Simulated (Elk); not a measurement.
# Momentum density of La3Mg (I4/mmm)

```
CELL_PARAMETERS angstrom
-2.52641 2.52641 5.22940
2.52641 -2.52641 5.22940
2.52641 2.52641 -5.22940
ATOMIC_POSITIONS crystal
La 0.50000 0.50000 0.00000
La 0.25000 0.75000 0.50000
La 0.75000 0.25000 0.50000
Mg 0.00000 0.00000 0.00000
```

Computed, not measured; unless marked otherwise by LDA, all-electron APW+lo in Elk 11.2.3 with local patches, scalar-relativistic. k mesh 6×6×6, Fermi-Dirac smearing of 0.054 eV, RKmax 7.5. Cell and positions are as listed in the database, not relaxed. The structure is one entry of a database and needn't be the stable phase.

The momentum density of the 43 electrons in bands (cores left out) is summed up to 8 bohr⁻¹ and integrated over planes: J(p) = ∬ ρ(p) d²p⊥, in electrons a cell per bohr⁻¹, impulse approximation, no correlation correction.

**Question.** What are the directional profiles (Cartesian directions)?

**Answer.** 

```csv
p (bohr⁻¹),J[x],J[z]
0.00,21.760,21.742
0.25,19.694,19.765
0.50,16.342,16.448
0.75,12.211,12.143
1.00,7.001,6.967
1.25,4.341,4.356
1.50,2.863,2.807
1.75,1.938,1.941
2.00,1.523,1.527
2.25,1.263,1.255
2.50,1.079,1.075
2.75,0.919,0.919
3.00,0.770,0.776
3.25,0.641,0.638
3.50,0.514,0.513
3.75,0.409,0.411
4.00,0.324,0.321
```

**Question.** How many electrons have |p| along the first direction under 4 bohr⁻¹?

**Answer.** Twice the area under J[x] is 41.28 (the cutoff trims the planes, and the coarse grid in p adds an error of a per cent or so) of 43; the rest lies at higher momentum, in the tails that orthogonality to the cores and any tightly bound shells give, or beyond the cutoff.

Keep in mind: coarse k mesh; this read-out of Elk was held against a second program or published values on a few crystals only; momentum cutoff trims the tails of tight shells; anisotropy of a metal carries mesh noise.

The Elk run behind this (4 atoms in its input, one SCF iteration) needed 4.5 min (wall time) on 2 threads of Arm Neoverse V2. The command was `OMP_NUM_THREADS=2 elk`. The host was shared, so the time is rough.
